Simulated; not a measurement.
TaS$_{2}$:
```
TaS2
1.0
    3.34075     0.00000     0.00000
   -1.67037     2.89317     0.00000
    0.00000     0.00000    13.98711
Ta S
2 4
Direct
  0.33333   0.66667   0.25000
  0.66667   0.33333   0.75000
  0.33333   0.66667   0.63826
  0.66667   0.33333   0.13826
  0.66667   0.33333   0.36174
  0.33333   0.66667   0.86174
```

Relaxed with PBE. Special points in fractions of this cell's reciprocal vectors: Γ (0.000, 0.000, 0.000); M (0.500, 0.000, 0.000); K (0.333, 0.333, 0.000); A (0.000, 0.000, 0.500); L (0.500, 0.000, 0.500); H (0.333, 0.333, 0.500).

Task: List the band energies nearest the Fermi level at these points for PBE (plane waves, PAW).

Result: In eV from the Fermi level; about four levels below and three above (degenerate sets whole), none deeper than 8.9 eV; points with the same levels are listed once.

| k | below | above |
|---|---|---|
| Γ | -1.33 -1.33 -1.32 -1.32 -1.05 | 0.78 1.32 3.22 3.22 3.22 3.22 |
| M | -1.30 -1.27 -0.31 -0.23 | 3.56 3.57 3.91 |
| K | -2.74 -2.74 -1.76 -1.76 | 0.64 0.69 2.33 2.33 |
| A | -1.33 -1.33 -1.33 -1.33 | 1.10 1.10 3.22 3.22 3.22 3.22 |
| L | -1.29 -1.29 -0.27 -0.27 | 3.57 3.57 3.93 3.93 |
| H | -2.71 -2.71 -1.77 -1.77 | 0.67 0.67 2.33 2.33 |

Space group P6_3/mmc. The cell is a constructed one: a structure type filled with these elements; the Crystallography Open Database files this formula in space group No. 194, but the cells were not matched. It is not the phase usual at ambient conditions (space group No. 164). Symmetry was held in the PBE relaxation; whether a distortion lowers the energy is not shown. The run is not spin-polarised. The volume moved by 24 % from the start of the relaxation. A crystal of weakly bound layers computed without a dispersion correction: the cell and the soft elastic constants depend strongly on that. Spin–orbit coupling is left out wherever it is not named.

Potentials: the later of the program's two PAW sets.
